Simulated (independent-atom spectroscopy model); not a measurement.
## X-ray reflectivity of Sc / Si

Model calculation of the specular X-ray reflectivity by Parratt recursion with Névot-Croce roughness and Henke factors; no beam divergence or background; θ is the grazing angle of incidence, not 2θ. Photon energy 10000 eV; layers from the top.

```tsv
layer	density (g/cm³)	thickness (nm)	roughness of its top (nm)
Sc	2.65	18.6	0.22
Si	2.33	substrate	0.91
```

(θ (°), log₁₀ R): (0.090, -0.02), (0.130, -0.04), (0.170, -0.10), (0.210, -0.80), (0.250, -1.43), (0.290, -1.83), (0.330, -2.01), (0.370, -2.24), (0.410, -2.52), (0.450, -2.73), (0.490, -2.82), (0.530, -2.94), (0.570, -3.12), (0.610, -3.30), (0.650, -3.39), (0.690, -3.45), (0.730, -3.56), (0.770, -3.71), (0.810, -3.81), (0.850, -3.87), (0.890, -3.93), (0.930, -4.03), (0.970, -4.14), (1.010, -4.21), (1.050, -4.26), (1.090, -4.33), (1.130, -4.41), (1.170, -4.49), (1.210, -4.55), (1.250, -4.60), (1.290, -4.66), (1.330, -4.73), (1.370, -4.80), (1.410, -4.85), (1.450, -4.90), (1.490, -4.96), (1.530, -5.02), (1.570, -5.07), (1.610, -5.12), (1.650, -5.17), (1.690, -5.22), (1.730, -5.27), (1.770, -5.32), (1.810, -5.37), (1.850, -5.42), (1.890, -5.46), (1.930, -5.51), (1.970, -5.56), (2.010, -5.60), (2.050, -5.65)

The reflectivity stays below one half from 0.21° on. Away from its ends the grid shows no minima deeper than 0.02 in log₁₀ R, and log₁₀ R is -5.6 at 2.05°.
